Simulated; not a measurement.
InO2 and its competing phases

All numbers below come from an electronic-structure code, DFT PBE, scalar-relativistic, plane waves, PAW. All cells share a 420 eV cutoff and Γ-centred k meshes spaced at most about 0.3 Å⁻¹ (about 0.25 or finer for metals, 2π included). Spin is collinear in cells that carry moments; the others ran without spin or lost their moments.

Formation energies are uncorrected and refer to the elements' standard structures at the same level (O₂ as a molecule).

These are static total energies at zero pressure. Another magnetic order may lie lower.

The competitors are the elements and 2 reference phases of this chemical system (from databases or known types: In2O3, InO2), relaxed at the same level; other known phases may be missing.

The candidate was reached from: random cell.

```
In O
1.0
     2.14978   -2.60501    0.00000
     2.14978    2.60501    0.00000
     0.00000    0.00000    6.88095
In O
2 4
Direct
  0.74646 0.25354 0.25000
  0.25354 0.74646 0.75000
  0.15062 0.84938 0.25000
  0.84938 0.15062 0.75000
  0.50000 0.50000 0.50000
  0.50000 0.50000 0.00000
```

Question: Is it stable, and against what?

Answer: Not stable. Its formation energy is -0.683 eV/atom. The lowest competing mixture at this composition is this:

```
 phase     space group             source  share of atoms  ΔE_f (eV/atom)
O₂ gas               -            element          0.1667           0.000
 In2O3  Ia-3 (No. 206)  Materials Project          0.8333          -1.556
```

The mixture lies at -1.297 eV/atom, and the candidate lies 0.61 eV/atom above it. The candidate matches no cell in the subsets of the Crystallography Open Database and the Materials Project at hand. Such a cell could exist only far from equilibrium. It carries parallel moments up to 0.5 μB.
